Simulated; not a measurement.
ZrBrN:
```yaml
crystal:
  lattice:
    - [1.82203, 1.05195, 9.88399]
    - [-1.82203, 1.05195, 9.88399]
    - [0.00000, -2.10390, 9.88399]
  atoms:
    - { symbol: Zr, position: [0.87706, 0.87706, 0.87706] }
    - { symbol: Zr, position: [0.12294, 0.12294, 0.12294] }
    - { symbol: Br, position: [0.61041, 0.61041, 0.61041] }
    - { symbol: Br, position: [0.38959, 0.38959, 0.38959] }
    - { symbol: N, position: [0.80426, 0.80426, 0.80426] }
    - { symbol: N, position: [0.19574, 0.19574, 0.19574] }
```

Relaxed with r²SCAN+D4.

### Question
Give charges and volumes of the independent atoms from Bader basins, DFT-r²SCAN+D4 with PAW potentials.

### Answer


| atom | Bader charge (e) | Bader volume (Å³) |
|---|---|---|
| Zr1 | +2.34 | 11.4 |
| Br3 | -0.65 | 31.9 |
| N5 | -1.69 | 13.5 |

Space group R-3m. The workflow started from a Materials Project entry (that database holds measured and hypothetical structures alike); the Crystallography Open Database copy checked does not list it. COD files the formula under space group No. 59, so this cell is another polymorph or a model. Whether it is the stable phase at ambient conditions was not checked. Symmetry was held in the r²SCAN+D4 relaxation; its stability against distortions is not shown here. The run is not spin-polarised.

Potentials: the later of the program's two PAW sets.
